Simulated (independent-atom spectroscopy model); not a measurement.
X-ray reflectivity of Ir / GaN / Fe / SrTiO₃

Calculated: specular X-ray reflectivity by Parratt recursion with Névot-Croce roughness and Henke factors; no beam divergence or background; θ is the grazing angle of incidence, not 2θ. Photon energy 17479.3 eV; layers from the top.

```tsv
layer	density (g/cm³)	thickness (nm)	roughness of its top (nm)
Ir	20.71	12.2	0.51
GaN	5.4	22.1	0.79
Fe	6.76	5.25	0.74
SrTiO₃	5.12	substrate	0.4
```

```csv
θ (°),log₁₀ R
0.06,-0.02
0.07,-0.03
0.08,-0.03
0.09,-0.03
0.1,-0.04
0.11,-0.04
0.12,-0.05
0.13,-0.05
0.14,-0.06
0.15,-0.06
0.16,-0.07
0.17,-0.08
0.18,-0.09
0.19,-0.09
0.2,-0.11
0.21,-0.12
0.22,-0.13
0.23,-0.15
0.24,-0.18
0.25,-0.22
0.26,-0.27
0.27,-0.34
0.28,-0.47
0.29,-0.66
0.3,-0.92
0.31,-1.19
0.32,-1.43
0.33,-1.40
0.34,-1.25
0.35,-1.19
0.36,-1.22
0.37,-1.31
0.38,-1.40
0.39,-1.53
0.4,-1.73
0.41,-2.01
0.42,-2.25
0.43,-2.35
0.44,-2.35
0.45,-2.26
0.46,-2.11
0.47,-2.01
0.48,-2.00
0.49,-2.06
0.5,-2.13
0.51,-2.17
0.52,-2.23
0.53,-2.37
0.54,-2.63
0.55,-2.93
0.56,-2.98
0.57,-2.92
0.58,-2.97
0.59,-3.05
0.6,-2.95
0.61,-2.77
0.62,-2.68
0.63,-2.72
0.64,-2.83
0.65,-2.92
```

The reflectivity stays below one half from 0.27° on. Away from its ends the grid shows 4 minima deeper than 0.02 in log₁₀ R, and log₁₀ R is -2.9 at 0.65°.
